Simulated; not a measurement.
SiSe2:
```
SiSe2
1.0
   -2.99366     4.87288     2.92387
    2.99366    -4.87288     2.92387
    2.99366     4.87288    -2.92387
Se Si
4 2
Direct
  0.87708   0.78663   0.66371
  0.37708   0.71337   0.09046
  0.62292   0.28663   0.90954
  0.12292   0.21337   0.33629
  0.75000   0.75000   0.00000
  0.25000   0.25000   0.00000
```

Tensor components refer to the Cartesian frame of this cell.

Task: Give the high-frequency dielectric tensor and the Born effective charge tensors of the independent atoms from DFPT, the unnamed program at the r²SCAN+D4 level (PAW).

Result: 
ε∞:
```
3.91  0.00  0.00
0.00  4.23  0.00
0.00  0.00  5.91
```
Z* of atom 1 (Se), rows: field, columns: displacement, in e:
```
-0.65  -0.27   0.00
-0.38  -0.67   0.00
 0.00   0.00  -2.14
```
Z* of atom 5 (Si), rows: field, columns: displacement, in e:
```
1.31  0.00  0.00
0.00  1.35  0.00
0.00  0.00  4.27
```

Space group Ibam. Symmetry was held in the r²SCAN+D4 relaxation. Spin–orbit coupling is left out wherever it is not named.

Potentials: the later of the program's two PAW sets.
